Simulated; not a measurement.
The computed numbers are results of PBE, scalar-relativistic (collinear spin) in a plane-wave PAW code at 420 eV, Γ-centred 8×8×4 mesh, 0.05 eV Gaussian smearing. The datasets are the program's generated set soft_2.

A compound NaXS2 has these computed properties.

* Space group: R-3m (No. 166) at a tolerance of 0.01 Å
* Conventional cell: a = 4.069 Å, b = 4.069 Å, c = 20.044 Å, α = 90.00°, β = 90.00°, γ = 120.00°
* Volume: 23.95 Å³/atom
* Band gap: 1.85 eV
* Smallest direct gap: 1.99 eV (over both spins)
* Magnetic state: antiferromagnetic
* Site spin moments: X 6.59, -6.59 μB
* Spin moment of the cell: 0.00 μB
* Bader charges: Na 0.85; X 1.74; S -1.30 e
* f electrons (orthogonalised atomic orbitals): X 7.21

Sites: Na on 3b, X on 3a, S on 6c.

**Question.** Which element is X?
A. Ac
B. Cm
C. Ra
D. Pa

**Answer.** B. X is Cm, so the compound is NaCmS2.

The start was a prototype's sites filled with these elements, not a measured cell.

Semilocal functionals without a U place occupied f levels too high and empty ones too low, so gaps that touch them come out too small. No spin–orbit coupling, a notable omission for heavy elements. The run wasn't fully tested for a lower electronic state. Site moments are of spin, integrated over atomic spheres.

Run time: the run behind this (8 atoms in its input, 2 SCF iterations) took 4.7 min on 2 threads (processor not recorded). The program was a development build.
